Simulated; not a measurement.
GdCd$_{2}$:
```yaml
crystal:
  lattice:
    - [4.95968, 0.00000, 0.00000]
    - [-2.47984, 4.29521, 0.00000]
    - [0.00000, 0.00000, 3.46979]
  atoms:
    - { symbol: Gd, position: [0.00000, 0.00000, 0.00000] }
    - { symbol: Cd, position: [0.66667, 0.33333, 0.50000] }
    - { symbol: Cd, position: [0.33333, 0.66667, 0.50000] }
```

Relaxed with r²SCAN. The run started spin-polarised and ended ferromagnetic. Special points in fractions of this cell's reciprocal vectors: Γ (0.000, 0.000, 0.000); M (0.500, 0.000, 0.000); K (0.333, 0.333, 0.000); A (0.000, 0.000, 0.500); L (0.500, 0.000, 0.500); H (0.333, 0.333, 0.500).

Problem. List the band energies nearest the Fermi level at these points for r²SCAN (plane waves, PAW).

Solution. In eV from the Fermi level; about four levels below and three above (degenerate sets whole), none deeper than 8.9 eV; points with the same levels are listed once.

```
k                            below                above
---  -----------------------------  -------------------
Γ ↑        -5.71 -1.15 -1.15 -1.00       1.56 3.59 3.59
M ↑        -5.33 -5.29 -1.35 -0.50       1.38 1.78 2.69
K ↑        -5.70 -4.75 -4.75 -3.69       0.16 1.80 1.80
A ↑        -5.71 -5.71 -4.24 -3.43  0.16 0.16 1.84 1.84
L ↑        -1.89 -1.51 -1.03 -0.78       2.69 2.74 4.13
H ↑  -3.45 -3.45 -0.79 -0.79 -0.31       2.34 3.83 3.83
Γ ↓  -8.61 -8.61 -7.49 -0.67 -0.67  0.77 1.27 1.32 1.32
M ↓        -8.45 -5.08 -4.82 -0.29       0.34 1.34 1.34
K ↓        -8.21 -4.52 -4.52 -2.65       1.32 1.32 1.34
A ↓  -8.71 -8.71 -8.34 -4.09 -2.93  1.06 1.06 1.24 1.24
L ↓        -1.69 -0.83 -0.47 -0.45       1.36 1.37 1.38
H ↓        -3.15 -3.15 -0.33 -0.33       0.33 1.34 1.34
```

Space group P6/mmm. The first step of the workflow began from a Materials Project structure, measured or hypothetical; the Crystallography Open Database copy checked does not list it. Its standing as an ambient phase is unchecked. The r²SCAN relaxation kept the symmetry of its start; whether a distortion lowers the energy is not shown. Spin order of the final state: ferromagnetic, chosen from 4 collinear starts compared on coarse meshes (ties went to the first, and starts can fall back to one state), not a proven ground state. The 4f shell is in the valence, and the state reached may lie above the lowest one. Other orbital occupations within this spin state were not tried. No Hubbard U is applied. Scalar-relativistic: spin–orbit coupling is off unless named, which matters more the heavier the elements.

Potentials: the later of the program's two PAW sets.
